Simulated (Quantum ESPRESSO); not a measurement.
Field gradients of PbBrF from a PBE PAW density (pw.x of a modified build of Quantum ESPRESSO, JTH datasets) with the all-electron reconstruction of Petrilli and co-workers. The input of pw.x:

```
&CONTROL
  calculation = 'scf'
  prefix = 'x'
  pseudo_dir = './pseudo'
  outdir = './out'
  tprnfor = .true.
/
&SYSTEM
  ibrav = 0
  nat = 6
  ntyp = 3
  ecutwfc = 45
  ecutrho = 180
  occupations = 'fixed'
  nbnd = 32
/
&ELECTRONS
  conv_thr = 1e-11
/
ATOMIC_SPECIES
Pb 207.200 Pb.GGA_PBE-JTH.UPF
Br 79.904 Br.GGA_PBE-JTH.UPF
F 18.998 F.GGA_PBE-JTH.UPF
CELL_PARAMETERS angstrom
    4.185060000000     0.000000000000     0.000000000000
    0.000000000000     4.185060000000     0.000000000000
    0.000000000000     0.000000000000     7.662340000000
ATOMIC_POSITIONS crystal
Pb     0.000000000000     0.500000000000     0.809400000000
Pb     0.500000000000     0.000000000000     0.190600000000
Br     0.500000000000     0.000000000000     0.657950337390
Br     0.000000000000     0.500000000000     0.342049662610
F      0.500000000000     0.500000000000     0.000000000000
F      0.000000000000     0.000000000000     0.000000000000
K_POINTS automatic
6 6 3 0 0 0
```
The cell was made here from a computed Materials Project entry: Br3 and its equivalents moved by 0.04 Å along (0.00, 0.00, 1.00), space group kept. The parent is PbBrF in P4/nmm; whether this form has been observed was not checked. Stability against distortions was not tested.

Vzz is the sum of three terms, each taken along its main axis: the smooth valence density, the ions (nucleus and frozen core) with the augmentation charges of all other spheres, and the all-electron minus smooth density in the atom's own sphere. The split hangs on the datasets.  Cores are frozen. Against all-electron runs on small test molecules, this scheme's |Vzz| missed by −5 % on Br, −6 to +4 % (−29 % in KF) on F. Pb had no test against all-electron runs. Spin–orbit coupling is left out, a limit on Pb.

```
site             smooth valence density  ions and other spheres  own sphere  Vzz (a.u.)
---------------  ----------------------  ----------------------  ----------  ----------
Pb (atoms 1, 2)                   0.057                  -0.054  (withheld)  (withheld)
Br (atoms 3, 4)                  -0.068                   0.047  (withheld)  (withheld)
F (atoms 5, 6)                    0.108                  -0.111  (withheld)  (withheld)
```

Question: Some entries are withheld; supply them.

Answer: 
- Pb (atoms 1, 2), own sphere: 0.913
- Pb (atoms 1, 2), Vzz (a.u.): 0.916
- Br (atoms 3, 4), own sphere: -0.798
- Br (atoms 3, 4), Vzz (a.u.): -0.818
- F (atoms 5, 6), own sphere: -0.023
- F (atoms 5, 6), Vzz (a.u.): -0.027
